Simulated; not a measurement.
# ErH: balancing the decomposition

All numbers below come from an electronic-structure code, DFT PBE, scalar-relativistic, plane waves, PAW, and for the lanthanide a 4f-in-core norm-conserving potential. All cells share a 770 eV cutoff and Γ-centred k meshes spaced at most about 0.3 Å⁻¹ (about 0.25 or finer for metals, 2π included). No spin polarisation.

Formation energies are uncorrected and refer to the elements' standard structures at the same level (H₂ as a molecule).

Temperature and zero-point effects are left out. With hydrogen, zero-point motion can shift formation energies by some tens of meV/atom.

A trial structure of ErH (reached from: ScTe type (P6_3/mmc); relaxed: space group P6_3/mmc (No. 194), a = 3.276 Å, c = 6.405 Å) has a formation energy of -0.136 eV/atom. At its composition the lowest mixture among the elements and 2 reference phases computed alike (others may be missing) consists of these:

```tsv
phase	source	ΔE_f (eV/atom)
Er (solid)	element	0.000
ErH2 (Fm-3m)	COD	-0.688
```

**Question.** Write the balanced decomposition and find its energy per atom, per formula unit and per mole of formula units.

**Answer.** Balancing Er and H gives 2 ErH → Er + ErH2. The left side holds 4 atoms, and the products take 1/4 (Er) and 3/4 (ErH2) of them. The mixture therefore lies at 1/4 × (0.000) + 3/4 × (-0.688) = -0.516 eV/atom. The reaction energy is -0.516 − (-0.136) = -0.380 eV/atom. Times 2 atoms that is -0.760 eV per ErH, and times 96.485 it is -73 kJ per mole of ErH. Decomposition is downhill, so the trial structure is unstable against this mixture.

The lanthanide is trivalent by construction, without f bands, f moments or other valences. The reference runs of the other elements, and any phases without the lanthanide, used 420 eV, which shifts energies against them by under 10 meV/atom. The lanthanide's reference is the lowest of its hcp, dhcp and fcc cells.
